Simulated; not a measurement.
Cs$_{2}$O:
```
Cs2O
1.0
    2.05500     1.18646     6.92681
   -2.05500     1.18646     6.92681
    0.00000    -2.37291     6.92681
Cs O
2 1
Direct
  0.26076   0.26076   0.26076
  0.73924   0.73924   0.73924
  0.00000   0.00000   0.00000
```

Cartesian axes are those of the cell as given.

**Question.** Give the high-frequency dielectric tensor and the Born effective charge tensors of the independent atoms from DFPT, PBEsol (plane waves, PAW).

**Answer.** 
ε∞:
```
4.78  0.00  0.00
0.00  4.78  0.00
0.00  0.00  4.25
```
Z* of atom 1 (Cs), rows: field, columns: displacement, in e:
```
1.45  0.00  0.00
0.00  1.45  0.00
0.00  0.00  0.85
```
Z* of atom 3 (O), rows: field, columns: displacement, in e:
```
-2.89   0.00   0.00
 0.00  -2.89   0.00
 0.00   0.00  -1.69
```

Static charges for comparison (Bader): Cs1 +0.67, O3 -1.35 e. Born charges measure polarisation by displacement and can exceed these by far.

Space group R-3m. Its axis ratio c/a = 5.06 departs by over 6 % from that of the usual cell of this phase: another minimum, or an error of the functional. The cell was relaxed with PBEsol under the symmetry of its start; its stability against distortions is not shown here. Spin–orbit coupling is left out wherever it is not named.

Potentials: the later of the program's two PAW sets.
